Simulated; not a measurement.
SbPd:
```
CELL_PARAMETERS angstrom
      3.35728     0.00000     0.00000
      0.00000     3.35728     0.00000
      0.00000     0.00000     3.35728
ATOMIC_POSITIONS crystal
  Pd 0.00000 0.00000 0.00000
  Sb 0.50000 0.50000 0.50000
```

Relaxed with PBEsol. Special points in fractions of this cell's reciprocal vectors: Γ (0.000, 0.000, 0.000); X (0.000, 0.500, 0.000); M (0.500, 0.500, 0.000); R (0.500, 0.500, 0.500).

Question: List the band energies nearest the Fermi level at these points for DFT-PBEsol with spin–orbit coupling with PAW potentials.

Answer: In eV from the Fermi level; about four levels below and three above (degenerate sets whole), none deeper than 8.9 eV; points with the same levels are listed once.

```csv
k,below,above
Γ,-2.60 -2.60 -2.60 -2.60 -2.33 -2.33,0.14 0.14 1.03 1.03 1.03 1.03
X,-2.48 -2.48 -1.60 -1.60,4.18 4.18 4.94 4.94
M,-1.91 -1.91 -1.23 -1.23,1.00 1.00 3.83 3.83
R,-1.84 -1.84 -1.84 -1.84,1.55 1.55 1.71 1.71
```

Space group Pm-3m (CsCl type). The cell is a constructed one: a structure type filled with these elements; neither database checked (COD, Materials Project) lists it. COD files the formula under space group No. 194. Its standing as an ambient phase is unchecked. The PBEsol relaxation kept the symmetry of its start; whether a distortion lowers the energy is not shown. The run is not spin-polarised.

Potentials: the earlier of the program's two PAW sets. The files were generated under PBE; for other functionals the program regenerates the frozen cores, and for LDA and PBEsol the local potential too.
